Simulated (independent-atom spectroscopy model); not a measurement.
# X-ray reflectivity of WSe₂ / InP

Simulated: specular X-ray reflectivity by Parratt recursion with Névot-Croce roughness and Henke factors; no beam divergence or background; θ is the grazing angle of incidence, not 2θ. Photon energy 8047.8 eV; layers from the top.

| layer | density (g/cm³) | thickness (nm) | roughness of its top (nm) |
| --- | --- | --- | --- |
| WSe₂ | 8.82 | 42.4 | 0.86 |
| InP | 4.81 | substrate | 0.46 |

| θ (°) | log₁₀ R |
| --- | --- |
| 0.07 | -0.01 |
| 0.09 | -0.01 |
| 0.11 | -0.02 |
| 0.13 | -0.02 |
| 0.15 | -0.02 |
| 0.17 | -0.03 |
| 0.19 | -0.03 |
| 0.21 | -0.04 |
| 0.23 | -0.04 |
| 0.25 | -0.05 |
| 0.27 | -0.05 |
| 0.29 | -0.06 |
| 0.31 | -0.08 |
| 0.33 | -0.09 |
| 0.35 | -0.12 |
| 0.37 | -0.19 |
| 0.39 | -0.43 |
| 0.41 | -0.62 |
| 0.43 | -1.00 |
| 0.45 | -1.04 |
| 0.47 | -1.10 |
| 0.49 | -1.56 |
| 0.51 | -1.48 |
| 0.53 | -1.40 |
| 0.55 | -1.74 |
| 0.57 | -2.06 |
| 0.59 | -1.78 |
| 0.61 | -1.78 |
| 0.63 | -2.14 |
| 0.65 | -2.48 |
| 0.67 | -2.15 |
| 0.69 | -2.07 |
| 0.71 | -2.35 |
| 0.73 | -2.86 |
| 0.75 | -2.60 |
| 0.77 | -2.37 |
| 0.79 | -2.48 |
| 0.81 | -2.96 |
| 0.83 | -3.19 |
| 0.85 | -2.76 |

The reflectivity stays below one half from 0.39° on. Away from its ends the grid shows 5 minima deeper than 0.02 in log₁₀ R, and log₁₀ R is -2.8 at 0.85°.
